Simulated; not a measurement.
CdTe: computed property card

CdTe:
```xyz
4
Lattice="4.6750 0.0000 0.0000 -2.3375 4.0486 0.0000 0.0000 0.0000 7.6650" Properties=species:S:1:pos:R:3 pbc="T T T"
Cd     0.0000     2.6991     0.0017
Cd     2.3375     1.3495     3.8343
Te     0.0000     2.6991     2.8726
Te     2.3375     1.3495     6.7051
```

Space group P6_3mc (No. 186), wurtzite; conventional cell a = b = 4.6750 Å, c = 7.6650 Å, α = β = 90.00°, γ = 120.00°.

Method: plane-wave PAW PBE. Geometry: relaxed at this level of theory. Other levels are named where they apply.

### Cell and energy

Volume per atom: 36.27 Å³
Density: 5.49 g/cm³
Formation energy from the elements (no fitted shifts): -0.46 eV/atom

### Electronic structure

- Band gap: 0.62 eV (direct)
- Valence-band maximum: at Γ
- Conduction-band minimum: at Γ
- Electron effective mass: 0.054, 0.058, 0.058 mₑ (principal values)
- Hole effective mass, band 1 of 2 at the edge: 1.3 along x, 1.3 along z (mₑ)
- Hole effective mass, band 2 of 2 at the edge: 0.059 along x, 1.3 along z (mₑ)

### Mechanics

Bulk modulus (Birch–Murnaghan fit): 349 kbar
Pressure derivative B′: 4.7

The first step of the workflow began from a Materials Project structure, measured or hypothetical; the Crystallography Open Database copy checked does not list it. It is not the phase usual at ambient conditions (space group No. 216). Symmetry was held in the PBE relaxation; whether a distortion lowers the energy is not shown. The references are the lowest solids computed at this level, not always the standard phases. Scalar-relativistic: spin–orbit coupling is off unless named, which matters more the heavier the elements.

Potentials: the later of the program's two PAW sets.
